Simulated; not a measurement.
Settings compared: AlAg

Run with:

```bash
dft run input.yaml --threads 1 --pin off --max-ram 2560MiB --backend cpu --events-out ev --progress --plain --runs-dir out
```

Input:

```yaml
crystal:
  lattice:
    - [1.50726292, 0.87022317, 9.07902716]
    - [-1.50726292, 0.87022317, 9.07902716]
    - [0.0, -1.74044634, 9.07902716]
  atoms:
    - { symbol: Al, position: [0.37457, 0.37457, 0.37457] }
    - { symbol: Al, position: [0.62543, 0.62543, 0.62543] }
    - { symbol: Ag, position: [0.8782, 0.8782, 0.8782] }
    - { symbol: Ag, position: [0.1218, 0.1218, 0.1218] }
  symmetry: { tolerance: 0.0003 }
kpoints:
  mp_grid: { grid: [7, 7, 7], shift: [0, 0, 0] }
magnetization:
  spin_polarized: false
scf:
  occupations: { method: methfessel_paxton, width: 0.2703 }
hamiltonian:
  pseudopotentials: { kind: paw }
  xc: pbe
basis:
  ecutwfc: 420
output:
  forces: true
  stress: true
  eigenvalues: true
  write_density: true
  write_potential: true
  elf: true
  volumetric_format: npy
```

Origin of the cell: a database entry, scaled a little.

Output of this run (shortened):

```
Warning: crystal.lattice misses the space group found at crystal.symmetry.tolerance 3.0e-4 in a digit that the deck types, which is why this is a warning: making the lattice exact moves one o […]
basis.fft_grid_basis auto: the FFT boxes are laid along the combinations [[1, -1, 0], [0, 1, 0], [0, -1, 1]] of the cell's own vectors, 3.015, 9.244 and 3.015 Å long. The dense box has 24×64×24 points. […]
Pseudopotentials: kind: paw
Pseudopotential: Al, paw, valence charge 3, recommended cutoff 420 eV (normal), Al.paw
Pseudopotential: Ag, paw, valence charge 19, recommended cutoff 420 eV (normal), Ag.paw
Functional definition: PBE
  exchange = pbe_x(kappa = kappa, mu = beta*pi^2/3)
  correlation = pbe_c(beta = beta)
Crystal: 4 atoms, lattice volume = 71.451 Å³
Basis set: ecut = 420 eV, 1363 PW (Γ), FFT grids on a1−a2, a2, −a2+a3, exchange–correlation on 48×128×48 points (8 copies of the dense FFT grid, shifted against one another)
Bands: 27, of which v1, the nominal top of the filled ones, is band 22 counted from 1 (21 counted from 0)
Symmetry: 12 space group operations
[… 6 lines left out …]
Initial density: superposition of atomic densities (neutral atoms: chi_scale 0, normalization atom), corrected by the library's trained network
Functional: x = pbe(κ = 0.804, μ = 0.219515), c = pbe(β = 0.066725)
SCF iter   1: F=—  HF=-16256.352577 eV  Δρ=3.29e-3  dr2=7.15e-2
SCF iter   2: F=—  HF=-16256.348443 eV  S|Δr|=    0.00e0  Δρ=2.12e-3  dr2=3.97e-2
SCF iter   3: F=—  HF=-16256.342804 eV  S|Δr|=    0.00e0  Δρ=9.09e-4  dr2=3.33e-3
SCF iter   4: F=—  HF=-16256.342382 eV  S|Δr|=    0.00e0  Δρ=2.98e-4  dr2=1.21e-4
SCF iter   5: F=—  HF=-16256.342367 eV  S|Δr|=    0.00e0  Δρ=7.61e-5  dr2=2.31e-5
SCF iter   6: F=—  HF=-16256.342403 eV  S|Δr|=    0.00e0  Δρ=1.85e-5  dr2=8.73e-7
SCF iter   7: F=-16256.342403 eV  HF=-16256.342403 eV  S|Δr|=    0.00e0  Δρ=4.14e-6  dr2=3.14e-8
SCF 1 converged in 7 iterations: F = -16256.342403 eV  dr2 = 3.14e-8
SCF converged after 7 iterations
Stability not checked: this state was not tested for a lower state beside it, because cold or Methfessel-Paxton smearing, or corrected tetrahedra, fill the levels in a way that the test cannot read (fill_not_monotonic; […]
Free energy (F): -16256.342403 eV
Harris-Foulkes:  -16256.342403 eV  (|F-HF|=1.76e-8)
Internal energy: -16256.349473 eV  (E = F + TS)
E sigma→0 (E₀):  -16256.344171 eV
Entropy (-TS):   0.007070 eV (1.768 meV/atom)
Fermi energy:    11.811023 eV
--- Per-component energies (eV) ---
  E_band       = -646.202959
  E_kinetic    = 1095.881255
  E_local      = -9381.123499  (includes V_loc(G=0)·N_el)
  E_nonlocal   = 179.447823
  E_hartree    = 4407.022974
  E_xc         = -448.040889
  E_vxc        = -526.187347  (∫ρ·V_xc dr)
  E_paw        = -8737.320773  (= ΣΔE_a)
  E_vpaw       = -828.278756  (= ΣTr[D̂ρ^β])
  E_aug_tail   = 0.000610  (compensation charges beyond the density's cutoff)
  E_ewald      = -3372.216974
  E_smearing   = 0.007070  (= −TS)
  Σ components = -16256.342403   (vs F -16256.342403, Δ=0.00e0)
--- Forces (eV/Å), atoms counted from 1 ---
  atom   1  Al    -0.000000    -0.000000    -0.321679
  atom   2  Al     0.000000     0.000000     0.321679
  atom   3  Ag    -0.000000    -0.000000     0.023583
  atom   4  Ag     0.000000     0.000000    -0.023583
  max |Σ_I F_I| component: 5.55e-17 eV/Å
--- Stress (GPa, compression-positive) ---
       -2.711954      -0.000000      -0.000000
       -0.000000      -2.711954      -0.000000
       -0.000000      -0.000000      -4.826371
  P = ⅓ Tr σ = -3.4168 GPa (-34.168 kbar)
```

The same input was run again with these changes:

1. `scf.eigensolver.kind` default → davidson; `basis.precision` default → f64; `scf.convergence.dr2_threshold` default → 1.0e-09
2. `basis.xc_grid` default → 3
3. `kpoints.mp_grid.shift` [0, 0, 0] → [0.5, 0.5, 0.5]; `scf.algorithm` default → direct_min
4. `basis.ecutwfc` 420 → "14.7 Ry"

```json
{"run": "base", "end": "converged", "SCF iterations": "7", "P (GPa)": "-3.42", "max force component (eV/Å)": "0.322", "moment (μB)": "–", "ΔE(σ→0) (meV/atom)": "0"}
{"run": "1", "end": "converged", "SCF iterations": "9", "P (GPa)": "-3.42", "max force component (eV/Å)": "0.322", "moment (μB)": "–", "ΔE(σ→0) (meV/atom)": "0.00"}
{"run": "2", "end": "converged", "SCF iterations": "7", "P (GPa)": "-3.42", "max force component (eV/Å)": "0.322", "moment (μB)": "–", "ΔE(σ→0) (meV/atom)": "0.00"}
{"run": "3", "end": "converged", "SCF iterations": "11", "P (GPa)": "-3.50", "max force component (eV/Å)": "0.317", "moment (μB)": "–", "ΔE(σ→0) (meV/atom)": "-0.22"}
{"run": "4", "end": "converged", "SCF iterations": "8", "P (GPa)": "5.80", "max force component (eV/Å)": "0.561", "moment (μB)": "–", "ΔE(σ→0) (meV/atom)": "5329.59"}
```

Energies are compared only where functional, datasets, charge and starting cell are the same.

Not properties of the system: run 4 (too coarse or loose: `basis.ecutwfc` = "14.7 Ry").

Caveats of the base run: the k mesh is coarse if the cell is a metal; wide smearing.

Run 4: the cutoff lies below the datasets' advice.

The base run took 2.6 s on 1 thread of Intel(R) Xeon(R) 6975P-C (Granite Rapids), with other jobs on the host, peak memory 0.5 GiB, from the program's own first density.
